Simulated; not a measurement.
Two runs on BeSi

The cell is built from the L10 type as a first guess.

First run: DFT, PBE, PAW with the program's default frozen-core files, scalar-relativistic.

Command: `dft run input.yaml --threads 1 --pin off --max-ram 2048MiB --backend cpu --events-out ev --progress --plain --runs-dir out` The run took 31 s on 1 thread of AMD EPYC (Zen 3) (shared host), peak memory 0.35 GiB.

```yaml
crystal:
  lattice:
    - [2.5385139928, 0.0, 0.0]
    - [0.0, 2.5385139928, 0.0]
    - [0.0, 0.0, 3.4523790302]
  atoms:
    - { symbol: Be, position: [0.0, 0.0, 0.0] }
    - { symbol: Si, position: [0.5, 0.5, 0.5] }
kpoints:
  mp_grid: { grid: [14, 14, 11] }
scf:
  occupations: { method: fermi_dirac, width: 0.05 }
hamiltonian:
  xc: pbe
  pseudopotentials: { kind: paw }
output:
  forces: true
  stress: true
relax:
  f_tol: 0.005
  max_steps: 80
  cell: {}
```

Result: converged; relaxed volume 11.168 Å³/atom; 23 SCF iterations in all.

The input is then changed:

```diff
@@ -8,5 +8,5 @@
     - { symbol: Si, position: [0.5, 0.5, 0.5] }
 kpoints:
-  mp_grid: { grid: [14, 14, 11] }
+  mp_grid: { grid: [11, 11, 9] }
 scf:
   occupations: { method: fermi_dirac, width: 0.05 }
@@ -17,4 +17,8 @@
   forces: true
   stress: true
+  write_density: true
+  write_potential: true
+  elf: true
+  volumetric_format: npy
 relax:
   f_tol: 0.005
```

(1) Predict the outcome of the changed run.

Answers

(1) It converged; energy at zero smearing +3.6 meV/atom from the first run; relaxed volume 11.159 Å³/atom; 27 SCF iterations in all.
